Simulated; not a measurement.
The current through a thin insulator falls as exp(−2kd), with k the slowest decay constant of states in the gap.

The reference row is α-quartz SiO2. The Fermi level is put at mid-gap. Of the planes computed for each crystal, the one with the slowest decay is listed. Wanted: the thickness for 6 decades of attenuation, and how many decades a 1.0 nm film gains over the reference.

Levels of theory (unnamed code with an older set of its potentials): plane, in the cell as filed, gap, decay constant k, slowest state: r²SCAN, complex band structure, on cells taken as filed or relaxed beforehand.

Whether these are the forms stable at ambient conditions was not checked: KPO3 (Pnma, oP20); KSiH3 (Pnma, oP20); LaGaO3 (Pnma, oP20); NaZnF3 (Pnma, oP20). Cells under pressure at the level used (negative: too large): LaGaO3 (Pnma, oP20) −5 GPa. Spin–orbit coupling is left out unless named; no shift is given for LaGaO3 (Pnma, oP20).

```csv
crystal,"plane, in the cell as filed",gap on the mesh (eV),k at mid-gap (1/Å),planes computed,slowest state
"α-quartz SiO2, reference",(111),6.61,0.496,2,at Γ
"KPO3 (Pnma, oP20)",(001),5.71,0.518,1,at Γ
"KSiH3 (Pnma, oP20)",(100),2.72,0.322,1,off Γ
"LaGaO3 (Pnma, oP20)",(010),4.02,0.385,1,at Γ
"NaZnF3 (Pnma, oP20)",(010),4.66,0.472,1,at Γ
```

Definitions used: decades per nm = 2k × 10 Å/ln 10 = 8.686 k; thickness = 6/(decades per nm); extra decades of a 1.0 nm film = 1.0 × (row − reference).

### Question
Work out decades per nm, thickness and decades beyond the reference for KPO3 (Pnma, oP20).

### Answer

- decades per nm: 8.686 × 0.518 = 4.499
- thickness: 6/4.499 = 1.33 nm
- decades beyond the reference: 1.0 × (4.499 − 4.308) = 0.2

### Question
Rank all rows by decades per nm, highest first.

### Answer
The same steps for every row:

| crystal | decades per nm | thickness (nm) | decades beyond the reference |
|---|---|---|---|
| α-quartz SiO2, reference | 4.308 | 1.39 | 0.0 |
| KPO3 (Pnma, oP20) | 4.499 | 1.33 | 0.2 |
| KSiH3 (Pnma, oP20) | 2.797 | 2.15 | −1.5 |
| LaGaO3 (Pnma, oP20) | 3.344 | 1.79 | −1.0 |
| NaZnF3 (Pnma, oP20) | 4.100 | 1.46 | −0.2 |

In order of decades per nm, highest first: KPO3 (Pnma, oP20) (4.499 ± 0.27) ≈ α-quartz SiO2 (4.308 ± 0.26) ≈ NaZnF3 (Pnma, oP20) (4.100 ± 0.25), LaGaO3 (Pnma, oP20) (3.344 ± 0.20), KSiH3 (Pnma, oP20) (2.797 ± 0.17). The ± follows from allowances picked for this note (decay constant k 6 %), carried to first order and added in quadrature; ≈ joins neighbours closer than their two ± added in quadrature. 0 of the 4 others clearly beat the reference on this figure.

The gaps are the functional's own, as a rule smaller than measured ones, and k shrinks with them; planes not computed could decay more slowly; interface matching and symmetry filtering by the electrodes are not included. Where several phases of a formula are at hand, those over 0.1 eV/atom above the lowest were not drawn (by r²SCAN where it compared them, else by the largest value; a layered or molecular lowest phase counts only with a dispersion term); other phases could lie lower still. Crystals of Pb, Bi, Tl or Hg, those whose gap spin–orbit coupling moves by over 0.3 eV, and those of Te, I or Sb with no such test at hand were not drawn. Rows are perfect crystals in the structures named, stable or not; films, defects and interfaces will differ. The rows are a sample and no shortlist: familiar crystals first, some related and some not, whatever their agreement with measurement; tables with many equal figures were not kept. Limits of the draw: gap over 1 eV, no layered crystals, primitive or conventional cells alone; no unfamiliar magnets, and cubic perovskites only if shown or known to be stable. As a rule kept out of such tables: 4f compounds, open-shell compounds run without a Hubbard term, cells found unstable in the tests at hand, cells close to a higher symmetry, and runs set to a pressure or over 12 % in volume from the crystal's fullest run.
